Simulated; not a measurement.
Method: DFT PBE, scalar-relativistic, plane waves, PAW. Settings: cutoff 420 eV, Γ-centred meshes spaced at most about 0.3 Å⁻¹, and about 0.25 Å⁻¹ or finer for metals (2π included), Gaussian smearing. No spin polarisation in the final relaxations.

All energies are static (0 K, no zero-point motion). All come from trial cells, and lower structures may exist.

Question: Order these relaxed structures of PtBr by energy, lowest first, with the energy over the lowest of them.
A.

```
CELL_PARAMETERS angstrom
0.00000 2.73127 2.73127
2.73127 0.00000 2.73127
2.73127 2.73127 0.00000
ATOMIC_POSITIONS crystal
Pt 0.00000 0.00000 0.00000
Br 0.50000 0.50000 0.50000
```

B.

```
CELL_PARAMETERS angstrom
3.36687 0.00000 0.00000
0.00000 3.36687 0.00000
0.00000 0.00000 3.36687
ATOMIC_POSITIONS crystal
Pt 0.00000 0.00000 0.00000
Br 0.50000 0.50000 0.50000
```

Answer: A (0 meV/atom), B (285 meV/atom). Forms: A rock salt type, Fm-3m; B caesium chloride type, Pm-3m. Counting Br atoms around Pt (those within 1.25 times the shortest such distance or 1.15 times the sum of covalent radii): A has Pt 6; B has Pt 8. Even the lowest lies +0.58 eV/atom against the elements.

These runs have no spin–orbit coupling, which can matter for Pt. In Fm-3m, Pm-3m an odd number of electrons in the primitive cell allows no gap without spin; a larger cell or a magnetic state could open one. A magnetic state wasn't ruled out in cells without spin, among them Pm-3m. Cells relaxed within their symmetry can be saddle points. Some structure types and database cells were kept out of the candidates from the start, so a known form may be missing.

Time and hardware: of two of the runs behind this (PBE cell relaxation; inputs of 2 atoms), the shorter took 13 s of wall time and the longer 31 s, on one thread of Arm Neoverse V1. Launch command: `dft run input.yaml --threads 1 --pin off --max-ram 2048MiB --backend cpu --events-out ev --progress --plain --runs-dir out`. The hosts were shared, so the times are rough. The program was a development build.
